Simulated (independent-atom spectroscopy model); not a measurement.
## X-ray reflectivity of CdTe / InP / WS₂ / SiC

Simulated: specular X-ray reflectivity by Parratt recursion with Névot-Croce roughness and Henke factors; no beam divergence or background; θ is the grazing angle of incidence, not 2θ. Photon energy 8047.8 eV; layers from the top.

| layer | density (g/cm³) | thickness (nm) | roughness of its top (nm) |
| --- | --- | --- | --- |
| CdTe | 5.03 | 5.67 | 0.18 |
| InP | 4.55 | 48 | 0.62 |
| WS₂ | 7.01 | 3.45 | 0.77 |
| SiC | 3.21 | substrate | 0.93 |

(θ (°), log₁₀ R): (0.070, -0.02), (0.090, -0.03), (0.110, -0.04), (0.130, -0.05), (0.150, -0.06), (0.170, -0.07), (0.190, -0.08), (0.210, -0.10), (0.230, -0.12), (0.250, -0.15), (0.270, -0.20), (0.290, -0.37), (0.310, -0.63), (0.330, -0.95), (0.350, -0.98), (0.370, -1.40), (0.390, -1.16), (0.410, -1.56), (0.430, -1.64), (0.450, -1.41), (0.470, -1.91), (0.490, -1.96), (0.510, -1.62), (0.530, -2.00), (0.550, -2.48), (0.570, -1.88), (0.590, -2.00), (0.610, -2.85), (0.630, -2.30), (0.650, -2.08), (0.670, -2.54), (0.690, -3.02), (0.710, -2.35), (0.730, -2.40), (0.750, -3.17), (0.770, -2.89), (0.790, -2.52), (0.810, -2.78), (0.830, -3.57), (0.850, -2.90), (0.870, -2.74), (0.890, -3.16), (0.910, -3.54), (0.930, -2.99), (0.950, -2.98), (0.970, -3.46), (0.990, -3.48), (1.010, -3.13), (1.030, -3.22), (1.050, -3.61), (1.070, -3.50), (1.090, -3.29), (1.110, -3.42), (1.130, -3.67), (1.150, -3.56), (1.170, -3.46), (1.190, -3.58), (1.210, -3.72), (1.230, -3.66), (1.250, -3.63)

The reflectivity stays below one half from 0.29° on. Away from its ends the grid shows 13 minima deeper than 0.02 in log₁₀ R, and log₁₀ R is -3.6 at 1.25°. Above the critical angle this step would barely resolve the fastest fringes.
